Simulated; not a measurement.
In plane-wave PAW PBE, BPO4 in the tetragonal phase (I-4; B on 2d, P on 2a, O on 8g) relaxes to a = 4.434 Å, c = 6.709 Å. B has 4 nearest neighbours from 1.47 Å (tetrahedral); P has 4 nearest neighbours from 1.55 Å (tetrahedral); O has 2 nearest neighbours from 1.47 Å (bent). Against the elements it lies at -2.27 eV/atom, with no fitted shifts.

It is gapped at this level: 7.25 eV (indirect). The valence maximum lies at M and the conduction minimum at Γ.

The workflow started from a Materials Project entry (that database holds measured and hypothetical structures alike); the Crystallography Open Database files this formula in space group No. 82, but the cells were not matched. Its standing as an ambient phase is unchecked. The cell was relaxed with PBE under the symmetry of its start; whether a distortion lowers the energy is not shown. The references are the lowest solids computed at this level, not always the standard phases (solids in place of the gases).

Potentials: the earlier of the program's two PAW sets.
